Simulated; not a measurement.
How much do the gradients of BaNa depend on the method?

Cell: a Materials Project structure (computed, not necessarily an observed phase), atoms as given.

```cif
data_structure
_symmetry_space_group_name_H-M 'P 1'
_symmetry_Int_Tables_number 1
_cell_length_a 12.0738
_cell_length_b 12.0738
_cell_length_c 12.0738
_cell_angle_alpha 59.947
_cell_angle_beta 59.947
_cell_angle_gamma 59.947
_cell_volume 1243.05
loop_
_atom_site_label
_atom_site_type_symbol
_atom_site_fract_x
_atom_site_fract_y
_atom_site_fract_z
_atom_site_occupancy
Na1 Na 0.29680 0.29680 0.60963 1
Na2 Na 0.39037 0.70320 0.70320 1
Na3 Na 0.29678 0.29678 0.29678 1
Na4 Na 0.70320 0.39037 0.70320 1
Na5 Na 0.60963 0.29680 0.29680 1
Na6 Na 0.70320 0.70320 0.39037 1
Na7 Na 0.29680 0.60963 0.29680 1
Na8 Na 0.70322 0.70322 0.70322 1
Na9 Na 0.50000 0.50000 0.50000 1
Na10 Na 0.50000 0.00000 0.50000 1
Na11 Na 0.50000 0.50000 0.00000 1
Na12 Na 0.00000 0.50000 0.50000 1
Ba13 Ba 0.68409 0.06592 0.06592 1
Ba14 Ba 0.93408 0.31591 0.93408 1
Ba15 Ba 0.06596 0.68407 0.68407 1
Ba16 Ba 0.31593 0.93404 0.31593 1
Ba17 Ba 0.06592 0.06592 0.68409 1
Ba18 Ba 0.31591 0.93408 0.93408 1
Ba19 Ba 0.68407 0.68407 0.06596 1
Ba20 Ba 0.93404 0.31593 0.31593 1
Ba21 Ba 0.06592 0.68409 0.06592 1
Ba22 Ba 0.93408 0.93408 0.31591 1
Ba23 Ba 0.68407 0.06596 0.68407 1
Ba24 Ba 0.31593 0.31593 0.93404 1
```

Sites (sets of like atoms) are named by element and the number of their first atom in this list.

First run. Method: Kohn–Sham DFT, PBE, plane waves and PAW, scalar-relativistic, 420 eV cutoff, Γ-centred 4×4×4 k-points, Fermi–Dirac smearing 0.05 eV.

| site | atom | V_zz (10²¹ V/m²) | η |
| --- | --- | --- | --- |
| Na1 | 1 | 0.042 | 0.01 |
| Na3 | 3 | 0.041 | 0.00 |
| Na9 | 9 | -0.055 | 0.00 |
| Na10 | 10 | -0.055 | 0.02 |
| Ba13 | 13 | 1.32 | 0.34 |
| Ba15 | 15 | 1.32 | 0.32 |

Second run. The same atoms and settings, except that the functional is r2SCAN and the cutoff is 500 eV.

Q: What does the second run give?

A: 

| site | atom | V_zz | η | change of V_zz |
| --- | --- | --- | --- | --- |
| Na1 | 1 | 0.049 | 0.05 | +0.01 |
| Na3 | 3 | 0.046 | 0.00 | +0.01 |
| Na9 | 9 | -0.024 | 0.00 | +0.03 |
| Na10 | 10 | -0.022 | 0.12 | +0.03 |
| Ba13 | 13 | 1.64 | 0.03 | +0.32 |
| Ba15 | 15 | 1.65 | 0.05 | +0.33 |

The largest change of V_zz is on Ba15, from 1.32 to 1.65. Where |V_zz| stays above 0.1, η moves most on Ba13, from 0.34 to 0.03.

The run finds no gap above 0.1 eV (a metal, or nearly one), so the gradients can move by 10 % or more with the k-mesh. Without spin–orbit coupling (the program notes it for Ba) the gradients can shift by some per cent, and by up to a factor of two, as the program warns.

Run times: of two timed runs behind this (inputs of 24 atoms), the shorter took 4.3 min of wall time and the longer 8.7 min, on 2 threads of Arm Neoverse N1. Launch command: `dft run input.yaml --threads 2 --pin off --max-ram 5120MiB --backend cpu --events-out ev --progress --plain --runs-dir out`. The hosts were shared with other jobs. The program was a development build.
